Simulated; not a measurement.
A: Y$_{5}$Ge$_{3}$ (space group P6_3/mcm), a = 8.4210 Å, b = 8.4210 Å, c = 6.3356 Å, α = 90.00°, β = 90.00°, γ = 120.00°
B: Sc(AlC)3 (space group P6_3/mmc), a = 3.343 Å, b = 3.343 Å, c = 16.636 Å, α = 90.00°, β = 90.00°, γ = 120.00°
C: Zr3N4 (space group R-3m), a = b = 3.417 Å, c = 25.006 Å, α = β = 90.00°, γ = 120.00°
D: ScOs$_{2}$ (space group P6_3/mmc), a = b = 5.166 Å, c = 8.449 Å, α = β = 90.00°, γ = 120.00°
E: WO₂ (rutile), a = b = 4.9549 Å, c = 2.6710 Å, α = β = γ = 90.00°

Scan: energy against volume (even scaling of the relaxed cell, symmetry kept). All come from one method, each on a k mesh of its own. All were relaxed with their symmetry unable to fall. Sc(AlC)3 is run without spin polarisation. ScOs2 is run without spin polarisation. Spin-orbit coupling is left out. The relaxation of Sc(AlC)3 began in P6_3mc and ended in this group. The relaxation of WO2 began in P2_1/c and ended in this group. This WO2 is the undistorted rutile structure, held by symmetry; the measured ambient cells at hand have space group No. 14, a monoclinic distortion of rutile with paired W atoms. This structure of ScOs2 comes from the Materials Project and wasn't matched to a measured cell, so whether it has been observed is unchecked. This structure of Y5Ge3 comes from the Materials Project and wasn't matched to a measured cell, so whether it has been observed is unchecked. This structure of Zr3N4 comes from the Materials Project and wasn't matched to a measured cell, so whether it has been observed is unchecked; the measured ambient cells at hand have space group No. 220. WO2 is run without spin polarisation and with no Hubbard U. Y5Ge3 is run without spin polarisation. Zr3N4 is run without spin polarisation.

**Question.** Rank these by bulk modulus at fixed cell shape (fitted) (lowest first), as PBEsol (plane waves to 420 eV, PAW, scalar-relativistic) gives it.

**Answer.** A (76.9 GPa), B (175 GPa), C (221 GPa), D (254 GPa), E (313 GPa)

(Under strain, the slope of the energy per volume gives the stress and its curvature an elastic modulus.)
